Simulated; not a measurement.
# Structures of LiSc: which is lowest?

Plane-wave DFT with scalar-relativistic PAW potentials, cutoff 420 eV, Γ-centred meshes chosen by cell and gap, Gaussian smearing with energies taken to zero width. Every cell was relaxed (cell and atoms) in a run of its own, within the symmetry of its start. Functional: PBEsol.

Relaxed structures (starts from databases or built by putting these elements on another compound's sites):
A. Pm-3m, 2 atoms in the computed cell, a = 3.453 Å; sites (symmetry × multiplicity) Sc m-3m × 1, Li m-3m × 1; start: built
B. Fd-3m, 4 atoms in the computed cell, a = 6.972 Å; sites (symmetry × multiplicity) Li -43m × 8, Sc -43m × 8; start: built

**Question.** Rank them by energy. Could pressure change the order?

**Answer.**
| structure | group | E − E(lowest) (meV/atom) | V (Å³/atom) | gap on mesh (eV) |
| --- | --- | --- | --- | --- |
| A | Pm-3m | 0.0 | 20.59 | 0.00 |
| B | Fd-3m | 96 | 21.18 | 0.00 |

A is lowest, 96 meV/atom under B. The lowest is also the densest of these, so pressure wouldn't bring one of the others in at first order. Other structures may lie lower than all of these, and vibrations aren't counted.

Run times: of two timed runs behind this (PBEsol cell relaxation; inputs of 2 to 4 atoms), the shorter took 5.7 s of wall time and the longer 11 s, on one thread of Arm Neoverse V1 or Arm Neoverse V2. The hosts were shared with other jobs. The program was a development build.
